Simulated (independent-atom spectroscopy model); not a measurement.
## X-ray reflectivity of LiNbO₃ / GaAs

Calculated: specular X-ray reflectivity by Parratt recursion with Névot-Croce roughness and Henke factors; no beam divergence or background; θ is the grazing angle of incidence, not 2θ. Photon energy 17479.3 eV; layers from the top.

```
 layer  density (g/cm³)  thickness (nm)  roughness of its top (nm)
LiNbO₃             4.64             2.2                       0.71
  GaAs             5.32       substrate                       0.11
```

| θ (°) | log₁₀ R |
| --- | --- |
| 0.1 | -0.03 |
| 0.15 | -0.46 |
| 0.2 | -1.53 |
| 0.25 | -2.13 |
| 0.3 | -2.61 |
| 0.35 | -3.04 |
| 0.4 | -3.45 |
| 0.45 | -3.84 |
| 0.5 | -4.21 |
| 0.55 | -4.55 |
| 0.6 | -4.81 |
| 0.65 | -4.99 |
| 0.7 | -5.11 |
| 0.75 | -5.21 |
| 0.8 | -5.32 |
| 0.85 | -5.44 |
| 0.9 | -5.58 |
| 0.95 | -5.74 |
| 1 | -5.91 |
| 1.05 | -6.09 |
| 1.1 | -6.28 |
| 1.15 | -6.46 |
| 1.2 | -6.63 |
| 1.25 | -6.77 |
| 1.3 | -6.88 |
| 1.35 | -6.96 |
| 1.4 | -7.02 |
| 1.45 | -7.08 |
| 1.5 | -7.13 |
| 1.55 | -7.18 |
| 1.6 | -7.24 |
| 1.65 | -7.30 |
| 1.7 | -7.35 |
| 1.75 | -7.41 |
| 1.8 | -7.47 |
| 1.85 | -7.53 |
| 1.9 | -7.58 |
| 1.95 | -7.64 |
| 2 | -7.69 |
| 2.05 | -7.75 |

The reflectivity stays below one half from 0.15° on. Away from its ends the grid shows no minima deeper than 0.02 in log₁₀ R, and log₁₀ R is -7.7 at 2.05°.
